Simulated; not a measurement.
Ba2H3 and its competing phases

Level of theory: DFT PBE, scalar-relativistic, plane waves, PAW. All cells share a 420 eV cutoff and Γ-centred k meshes spaced at most about 0.3 Å⁻¹ (about 0.25 or finer for metals, 2π included). No spin polarisation.

Energies over the elements count from the elements' standard structures at the same level (H₂ as a molecule), with no fitted energy shifts.

These are static total energies at zero pressure. With hydrogen, zero-point motion can shift formation energies by some tens of meV/atom.

The competitors are the elements and 1 reference phase of this chemical system (from databases or known types: BaH2), relaxed at the same level; other known phases may be missing.

The candidate was reached from: ordered vacancies on the anion sites of rutile.

```
CELL_PARAMETERS angstrom
4.74557 0.00000 0.00000
0.00000 3.60506 3.73768
0.00000 -3.60506 3.73768
ATOMIC_POSITIONS crystal
Ba 0.00000 0.89564 0.89564
Ba 0.50000 0.46641 0.46641
H 0.00000 0.38997 0.75327
H 0.00000 0.75327 0.38997
H 0.50000 0.79971 0.79971
```

The lowest competing mixture at this composition:

```json
{"phase": "Ba", "space group": "-", "source": "element", "share of atoms": "0.1000", "ΔE_f (eV/atom)": "-0.0014"}
{"phase": "BaH2", "space group": "Pnma (No. 62)", "source": "Materials Project", "share of atoms": "0.9000", "ΔE_f (eV/atom)": "-0.511"}
```

The lowest database cell of Ba (-0.0014) lies slightly below the reference, hence the non-zero entry.

Question: What are the hull's energy here, the candidate's formation energy and its margin?

Answer: The hull lies at -0.460 eV/atom, the weighted sum of the last column. The candidate has -0.312 eV/atom, which is 148 meV/atom above it. The candidate matches no cell in the subsets of the Crystallography Open Database and the Materials Project at hand. It is metastable at best. Whether it is a true minimum wasn't tested by phonons.
